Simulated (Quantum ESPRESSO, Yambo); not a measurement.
A free-standing MoS₂ monolayer (symmetry P-6m2, slab cell 16.1 Å high). The layer was cut from Materials Project entry mp-1018809 and relaxed with PBE+D3(BJ) in a cell 16.1 Å high, with the Coulomb interaction truncated along z. Chain: PBE (Quantum ESPRESSO, PseudoDojo norm-conserving, 80 Ry, no spin-orbit coupling); G0W0 in Yambo (6×6×1 Γ-centred k mesh, bands 2 to 94 and a 6 Ry block in the screening, 94 bands in G with the Bruneval-Gonze terminator, plasmon pole fitted at 27.2 eV, slab-truncated Coulomb interaction, stochastic integration of W near q = 0); BSE (18×18×1 mesh, 6 valence and 5 conduction bands, static screening with 38 bands and a 3 Ry block, scissor 0.80 eV, Tamm-Dancoff, stochastic integration of W near q = 0).

```json
{
 "PBE gap (dense path)": "1.78 eV",
 "PBE gap K → K on the GW mesh": "1.78 eV",
 "PBE smallest direct gap on the GW mesh, at K": "1.78 eV",
 "G0W0 direct gap at that point": "2.58 eV",
 "G0W0 correction to the gap K → K": "0.80 eV",
 "lowest_exciton": "no binding energy given (see below)",
 "RPA in-plane polarisability along x": "6.90 Å (24×24×1 mesh, PBE bands)"
}
```

Rough cost of the Yambo steps against G0W0 for 6 states: BSE about 2×, one RPA spectrum about 1/4.

Convergence of the G0W0 settings was not tested. The BSE states are vertical excitations (zero momentum). Convergence of the RPA response with its 24×24×1 mesh was not tested. The lowest state covers only about 4 of the 324 k points, and no second mesh confirms it, so this run can't vouch for its energy or binding.

Spin-orbit splittings are left out.
